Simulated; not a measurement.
Tl3B2As3: a first pass over candidate cells

Level of theory: DFT PBE, scalar-relativistic, plane waves, PAW. Each cell gets a short relaxation within its symmetry: 420 eV, a coarse mesh through Γ, smearing of 0.2 eV, at most 16 steps to 0.08 eV/Å and 0.8 GPa. No spin polarisation. Energies are free energies per atom, good to about 0.1 eV/atom between metallic cells, end volumes are rough, and groups of ends are read at 0.1 Å.

The candidates are structure types from databases with the species swapped and random cells on Wyckoff sites, with guessed sizes.

| # | made from | sites | V start (Å³/atom) |
| --- | --- | --- | --- |
| 1 | Rb3Sb2Au3 cell (R-3m) | Tl 3b, 6c; B 6c; As 9e | 24.9 |
| 2 | random sites (P4/mmm) | Tl 2f, 1b; B 1a, 1c; As 2e, 1d | 25.7 |
| 3 | random sites (Pm-3m) | Tl 3c; B 1a, 1b; As 3d | 23.2 |
| 4 | random sites (P6mm) | Tl 2b, 1a; B 2b; As 3c | 22.8 |
| 5 | random sites (R32) | Tl 6c, 3b; B 6c; As 9e | 24.0 |
| 6 | Fe3Ni3Pt2 cell (Pmmm) | Tl 2t, 1e; B 2q; As 1g, 1b, 1d | 23.2 |
| 7 | Ti3In3Rh2 cell (P-62m) | Tl 3g; B 2c; As 3f | 22.2 |
| 8 | random sites (P6mm) | Tl 3c; B 2b; As 3c | 27.8 |
| 9 | Nb3V3Ge2 cell (R32) | Tl 9e; B 6c; As 9d | 22.3 |
| 10 | random sites (Immm) | Tl 2a, 4i; B 4j; As 4g, 2c | 26.2 |
| 11 | random sites (Amm2) | Tl 4e, 2b; B 4c; As 2b, 4c | 23.8 |
| 12 | random sites (Pm-3m) | Tl 3d; B 1a, 1b; As 3c | 25.1 |
| 13 | Ce2Tl3Sn3 cell (Pmmm) | Tl 1d, 1e, 1g; B 2q; As 2t, 1b | 20.8 |
| 14 | Mn3Fe3Ge2 cell (P-6m2) | Tl 3j; B 1b, 1e; As 3k | 19.8 |
| 15 | random sites (P4/mmm) | Tl 2e, 1b; B 2g; As 2f, 1c | 25.2 |
| 16 | random sites (R-3m) | Tl 6c, 3b; B 6c; As 6c, 3a | 23.8 |
| 17 | random sites (P6/mmm) | Tl 3f; B 2e; As 2e, 1a | 27.4 |
| 18 | random sites (P6/mmm) | Tl 3f; B 2d; As 2c, 1a | 23.7 |
| 19 | random sites (I4/mmm) | Tl 4c, 2b; B 4d; As 4e, 2a | 24.8 |
| 20 | random sites (P4/mmm) | Tl 1a, 1b, 1c; B 2e; As 1d, 2f | 28.2 |
| 21 | Pr2Tl3In3 cell (Pmmm) | Tl 2t, 1g; B 2q; As 1e, 1d, 1b | 21.4 |
| 22 | random sites (I4/mmm) | Tl 4d, 2a; B 4e; As 4c, 2b | 27.1 |
| 23 | random sites (P6mm) | Tl 3c; B 1a, 1a; As 3c | 25.2 |
| 24 | random sites (Immm) | Tl 4i, 2b; B 4h; As 2a, 4j | 22.4 |
| 25 | Cr3Si2Mo3 cell (R32) | Tl 9d; B 6c; As 9e | 20.5 |
| 26 | random sites (P4mm) | Tl 2c, 1a; B 2c; As 1b, 1a, 1b | 25.4 |
| 27 | random sites (C2/m) | Tl 2c, 2a, 2b; B 4f; As 4i, 2d | 22.4 |
| 28 | Fe3Ni3Pt2 cell (Pmmm) | Tl 1g, 1b, 1d; B 2q; As 2t, 1e | 23.2 |
| 29 | random sites (P6/mmm) | Tl 3f; B 2c; As 3g | 25.1 |
| 30 | random sites (R-3m) | Tl 9e; B 6c; As 9d | 26.2 |
| 31 | random sites (P-4m2) | Tl 2g, 1a; B 1d, 1b; As 2f, 1c | 23.2 |

Q: What does the screen give?

A: The lowest end has space group P6mm (No. 183) and 27.9 Å³/atom; only candidate 4 reaches it. The lowest start before relaxing, candidate 1, ends close behind. 1 other end lies within 0.1 eV/atom of it, so the top isn't resolved yet.

```csv
#,E start (eV/atom),E end (eV/atom),end group,V end (Å³/atom),finished,same end as
4,1.58,0.00,P6mm,27.9,yes,-
9,0.79,0.08,R32,28.8,stopped early,-
25,0.80,0.10,R32,27.8,stopped early,9
1,0.46,0.12,R-3m,24.5,yes,-
30,0.77,0.17,R-3m,26.1,stopped early,-
8,0.58,0.17,P6mm,30.2,yes,-
27,2.25,0.20,C2/m,26.0,yes,-
10,1.46,0.23,Immm,35.3,stopped early,-
21,0.73,0.32,Pmmm,24.8,yes,-
6,0.74,0.32,Pmmm,24.8,yes,21
5,3.21,0.33,R32,35.0,stopped early,-
15,0.65,0.34,P4/mmm,23.9,yes,-
28,0.73,0.36,Pmmm,22.0,stopped early,-
13,0.71,0.36,Pmmm,21.9,stopped early,28
31,1.73,0.38,P-4m2,25.6,stopped early,-
17,5.93,0.42,P6/mmm,51.1,stopped early,-
26,0.84,0.42,P4mm,23.2,yes,-
22,1.31,0.42,I4/mmm,22.4,yes,-
2,1.42,0.45,P4/mmm,20.5,stopped early,-
7,0.66,0.49,P-62m,21.3,yes,-
16,4.20,0.51,R-3m,22.8,yes,-
23,1.11,0.55,P6mm,22.2,yes,-
12,0.70,0.59,Pm-3m,20.6,yes,-
3,0.63,0.59,Pm-3m,21.0,yes,12
14,0.86,0.60,P-6m2,23.0,yes,-
11,3.62,0.62,Amm2,32.0,stopped early,-
20,2.02,0.68,P4/mmm,22.3,yes,-
19,0.73,0.68,I4/mmm,21.8,yes,-
24,2.35,0.68,Immm,25.9,yes,-
18,3.23,0.76,P6/mmm,45.7,yes,-
29,1.47,0.82,P6/mmm,34.3,yes,-
```

Energies count from the lowest end; groups are read at 0.1 Å. Cells stopped early, at the step cap or the time limit, are upper bounds. Ends are matched loosely, so a merged end can be a slightly distorted copy, and ends listed apart can be strained forms of one structure.

These runs have no spin–orbit coupling, which can matter for Tl. The runs shown took about 57 CPU minutes on Intel(R) Xeon(R) Platinum 8259CL CPU @ 2.50GHz (Skylake/Cascade Lake), a shared host. Some candidate types were left out of the draw beforehand, so a known form may be missing.
